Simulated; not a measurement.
Method: PBEsol, scalar-relativistic; collinear spin; PAW, 420 eV, Γ-centred 8×8×8 mesh, 0.05 eV Gaussian smearing. The datasets are the program's generated set soft_2.

A compound XMnSi has these computed properties.

```yaml
Space_group: P-6m2 (No. 187)
Conventional_cell: a = 4.084 Å, b = 4.084 Å, c = 4.016 Å, α = 90.00°, β = 90.00°, γ = 120.00°
Volume: 19.34 Å³/atom
Band_gap: zero (metallic)
Density_of_states_at_the_Fermi_level: about 1 states/(eV·atom)
Magnetic_state: ferromagnetic (the only order tried)
Site_spin_moments: X -0.07; Mn 1.48 μB
Spin_moment_of_the_cell: 1.38 μB
f_electrons_orthogonalised_atomic_orbitals: X 0.61
Formation_energy_from_the_elements_0_K_uncorrected: -0.33 eV/atom
```

Sites: X on 1a, Mn on 1f, Si on 1d.

Question: Which element is X?
A. Pa
B. Ac
C. Ra
D. Th

Answer: D. X is Th, so the compound is ThMnSi.

The start was a prototype's sites filled with these elements, not a measured cell.

For elements this heavy, spin–orbit coupling would shift levels and gaps; it isn't included here. The run wasn't fully tested for a lower electronic state. Site moments are of spin, integrated over atomic spheres. Only parallel moments were tried, so the real magnetic order may be another.

Run times: 5 of the runs behind this (inputs of 3 atoms) needed 16 to 25 s of wall time each (median 19 s), on 4 threads of Arm Neoverse V2. Launch command: `dft run input.yaml --threads 4 --pin off --max-ram 4096MiB --backend cpu --events-out ev --progress --plain --runs-dir out`. The hosts were shared, so the times are rough. The program was a development build.
